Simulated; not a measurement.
TePt:
```xyz
4
Lattice="1.9902 1.1491 6.8742 -1.9902 1.1491 6.8742 0.0000 -2.2981 6.8742" Properties=species:S:1:pos:R:3 pbc="T T T"
Te     0.0000     0.0000    18.6477
Te     0.0000     0.0000     1.9748
Pt     0.0000     0.0000    13.0066
Pt     0.0000     0.0000     7.6160
```

Relaxed with r²SCAN. Special points in fractions of this cell's reciprocal vectors: Γ (0.000, 0.000, 0.000); T (0.500, 0.500, 0.500); H2 (0.815, 0.185, 0.500); H0 (0.500, -0.185, 0.185); L (0.500, 0.000, 0.000); S0 (0.343, -0.343, 0.000); S2 (0.657, 0.000, 0.343); F (0.500, 0.000, 0.500).

Question: List the band energies nearest the Fermi level at these points for r²SCAN in a plane-wave PAW code.

Answer: In eV from the Fermi level; about four levels below and three above (degenerate sets whole), none deeper than 8.9 eV; points with the same levels are listed once.

```tsv
k	below	above
Γ	-3.12 -3.12 -2.10 -2.10 -1.82	0.66 0.82 0.82
T	-2.09 -2.09 -1.75 -1.69	1.27 1.27 2.18 2.18
H2	-2.16 -1.31 -1.29 -0.47	1.26 3.52 3.57
L	-2.62 -2.07 -1.95 -1.08	0.29 1.56 2.16
S0	-2.18 -1.55 -0.89 -0.77	1.32 3.26 4.09
F	-1.90 -1.61 -1.27 -1.25	2.52 3.81 5.04
```

Space group R-3m. The workflow started from a Materials Project entry (that database holds measured and hypothetical structures alike); the Crystallography Open Database files this formula in space group No. 166, but the cells were not matched. Whether it is the stable phase at ambient conditions was not checked. Symmetry was held in the r²SCAN relaxation; whether a distortion lowers the energy is not shown. The run is not spin-polarised. A crystal of weakly bound layers computed without a dispersion correction: the cell and the soft elastic constants depend strongly on that. Scalar-relativistic: spin–orbit coupling is off unless named, which matters more the heavier the elements.

Potentials: the later of the program's two PAW sets.
